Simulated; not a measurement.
The cell below belongs to a search over invented structures; it isn't taken from experiment.

Input and command of a plane-wave DFT calculation:

```yaml
crystal:
  lattice:
    - [-2.0757899458, 2.7976661701, 4.4086006701]
    - [2.0757899458, -2.7976661701, 4.4086006701]
    - [2.0757899458, 2.7976661701, -4.4086006701]
  atoms:
    - { symbol: Tb, position: [0.2956608745, 0.7956608745, 0.5] }
    - { symbol: Tb, position: [0.7043391255, 0.2043391255, 0.5] }
    - { symbol: Ge, position: [0.7388526481, 0.5, 0.2388526481] }
    - { symbol: Ge, position: [0.2611473519, 0.5, 0.7611473519] }
    - { symbol: Ru, position: [0.0, 0.0, 0.0], spin: 1.0 }
basis:
  ecutwfc: 690
kpoints:
  mp_grid: { grid: [6, 6, 6] }
hamiltonian:
  xc: pbe
  pseudopotentials:
    kind: paw
    paw: { Tb: "pseudopotentials/pbe/nc/lanthanide_3plus/Tb.nc.paw" }
scf:
  occupations: { method: gaussian, width: 0.1 }
  lower_state_search: "off"
output:
  forces: true
  stress: true
  eigenvalues: true
  populations: true
magnetization:
  spin_polarized: true
```

```bash
dft run input.yaml --threads 1 --pin off --max-ram 2816MiB --backend cpu --events-out ev --progress --plain --runs-dir out
```

Processor: Arm Neoverse V2, 1 thread, on a host shared with other jobs.

**Question.** Estimate time, memory and problem size.

**Answer.** About 98 s, peak memory 0.85 GiB. It solves 41 bands at 46 k points (after reduction by symmetry) with about 4173 plane waves, in 18 SCF iterations.

With its 4f electrons in the core of a norm-conserving potential, the lanthanide is trivalent by construction, without f bands, f moments or other valences.
